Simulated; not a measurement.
# BaGaHO$_{2}$, first-principles data

BaGaHO$_{2}$:
```yaml
crystal:
  lattice:
    - [3.97577, 0.00000, 0.00000]
    - [0.00000, 3.97577, 0.00000]
    - [0.00000, 0.00000, 3.84706]
  atoms:
    - { symbol: Ba, position: [0.50000, 0.50000, 0.50000] }
    - { symbol: Ga, position: [0.00000, 0.00000, 0.00000] }
    - { symbol: O, position: [0.50000, 0.00000, 0.00000] }
    - { symbol: O, position: [0.00000, 0.50000, 0.00000] }
    - { symbol: H, position: [0.00000, 0.00000, 0.50000] }
```

Space group P4/mmm (No. 123); conventional cell a = b = 3.976 Å, c = 3.847 Å, α = β = γ = 90.00°.

Method: PBEsol in a plane-wave PAW code. Geometry: relaxed at this level of theory. Other levels are named where they apply.

Cell and energy:

```yaml
volume_per_atom: 12.16 Å³
density: 6.56 g/cm³
Formation energy from the elements (no fitted shifts): -1.73 eV/atom
```

Electronic structure:

```yaml
band_gap: 0.35 eV (indirect)
valence_band_maximum: at A
conduction_band_minimum: at Z
smallest_direct_gap_on_the_standard_path: 0.47 eV
electron_effective_mass: 0.069, 0.18, 0.18 mₑ (principal values)
Electron effective mass with spin–orbit coupling: 0.068, 0.18, 0.18 mₑ (principal values)
HSE06 gap on the PBEsol cell: 1.94 eV
Gap with spin–orbit coupling: 0.35 eV
```

Mechanics:

```yaml
Bulk modulus (Birch–Murnaghan fit): 1220 kbar
Pressure derivative B′: 4.5
Elastic constants (relaxed ions, GPa): C11 = 220, C12 = 91.3, C13 = 79.0, C33 = 179, C44 = 91.3, C66 = 114
mechanical_stability: stable (all eigenvalues of C positive)
hill_bulk_and_shear_moduli: 123 and 81.4 GPa
Young's modulus: 200 GPa
Poisson's ratio: 0.23
debye_temperature_from_the_elastic_constants: 505 K
```

Dielectric response:

```yaml
Electronic dielectric constant ε∞ (DFPT): 5.66 (xx = yy), 7.93 (zz)
Born charges (a third of the trace): Ba +2.77, Ga +3.66, O -2.61, H -1.21 e
```

Phonons:

```yaml
Highest zone-centre frequency (without LO–TO term): 942 cm⁻¹
zone_centre_stability: unstable, softest mode 37i cm⁻¹
dynamical_stability_on_the_path: unstable, down to 47i cm⁻¹
```

The start of the workflow was typed in or built on a structure type; neither database checked (COD, Materials Project) lists it. Whether it is the stable phase at ambient conditions was not checked. The PBEsol relaxation kept the symmetry of its start. The references are the lowest solids computed at this level, not always the standard phases (solids in place of the gases). Spin–orbit coupling is left out wherever it is not named.

Potentials: the earlier of the program's two PAW sets. The files were generated under PBE; for other functionals the program regenerates the frozen cores, and for LDA and PBEsol the local potential too.
